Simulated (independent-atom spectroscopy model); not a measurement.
## X-ray reflectivity of La₂O₃ / Nb / MgO

Model calculation of the specular X-ray reflectivity by Parratt recursion with Névot-Croce roughness and Henke factors; no beam divergence or background; θ is the grazing angle of incidence, not 2θ. Photon energy 10000 eV; layers from the top.

```
layer  density (g/cm³)  thickness (nm)  roughness of its top (nm)
La₂O₃             5.96            28.2                       0.18
   Nb             7.71            2.97                       0.55
  MgO             3.58       substrate                       0.75
```

(θ (°), log₁₀ R): (0.080, -0.03), (0.110, -0.04), (0.140, -0.05), (0.170, -0.07), (0.200, -0.10), (0.230, -0.15), (0.260, -0.33), (0.290, -0.84), (0.320, -1.05), (0.350, -1.58), (0.380, -1.31), (0.410, -1.91), (0.440, -2.04), (0.470, -1.70), (0.500, -2.18), (0.530, -2.78), (0.560, -2.08), (0.590, -2.23), (0.620, -3.30), (0.650, -2.64), (0.680, -2.39), (0.710, -2.82), (0.740, -3.61), (0.770, -2.79), (0.800, -2.77), (0.830, -3.38), (0.860, -3.52), (0.890, -3.05), (0.920, -3.16), (0.950, -3.73), (0.980, -3.59), (1.010, -3.34), (1.040, -3.52), (1.070, -3.86), (1.100, -3.74), (1.130, -3.65), (1.160, -3.80), (1.190, -3.94), (1.220, -3.92), (1.250, -3.94), (1.280, -4.00), (1.310, -4.02), (1.340, -4.10), (1.370, -4.20), (1.400, -4.15), (1.430, -4.14), (1.460, -4.29), (1.490, -4.41), (1.520, -4.29), (1.550, -4.27)

The reflectivity stays below one half from 0.26° on. Away from its ends the grid shows 10 minima deeper than 0.02 in log₁₀ R, and log₁₀ R is -4.3 at 1.55°. Above the critical angle this step would barely resolve the fastest fringes.
